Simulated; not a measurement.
Wires are cut from relaxed bulk BP (F-43m, 11.76 Å³/atom, gap on the mesh 1.25 eV); atoms and period are relaxed, and energies count from that bulk. Caps count from half an H2 molecule.

Method: DFT PBE, scalar-relativistic, plane waves, PAW.

Cutoff 420 eV, Gaussian smearing of 0.05 eV, energies at zero smearing, symmetry of each start kept, no spin polarisation.

```csv
start,atoms,k mesh,excess energy (eV per host atom),line energy (eV/Å),period (Å),gap on the mesh (eV),highest filled level or Fermi level under vacuum (eV)
"[001] wire, 6 host atoms a period with H caps",16,1×1×7,0.001,0.001,4.826,4.68,6.43
"[001] wire, 12 host atoms a period with H caps",26,1×1×7,0.023,0.059,4.617,3.66,5.79
"[001] wire, 16 host atoms a period with H caps",32,1×1×7,0.005,0.017,4.608,3.68,-
```

A dash: not computed, or not clear enough to read.

The gap is read on a mesh, which can miss the band edges, so it can be too wide.

Each run keeps its start's symmetry and one magnetic start, so lower states can exist.

Timing: 4 timed runs behind this (PBE cell relaxation; inputs of 2 to 32 atoms) took 5.8 s to 1.9 min of wall time each, on 1 to 4 threads of Arm Neoverse V1 or Arm Neoverse V2. The machines were shared, and the program was a development build.
